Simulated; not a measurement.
Task: Li (dhcp (α-La type), space group No. 194) is relaxed with r²SCAN+D4 in a plane-wave PAW code. What lattice parameters of the conventional cell result?

Result: a = 3.087 Å, c = 10.123 Å.

Space group P6_3/mmc (dhcp (α-La type)). The workflow started from a Materials Project entry (that database holds measured and hypothetical structures alike); the Crystallography Open Database files this formula in space group No. 194, but the cells were not matched. It is not the phase usual at ambient conditions (space group No. 229). Symmetry was held in the r²SCAN+D4 relaxation; whether a distortion lowers the energy is not shown. The pairwise dispersion correction was not fitted to metals. Axis ratios of metals converge slowly with the k-mesh, so a and c are less sure than the volume.

Potentials: the later of the program's two PAW sets.
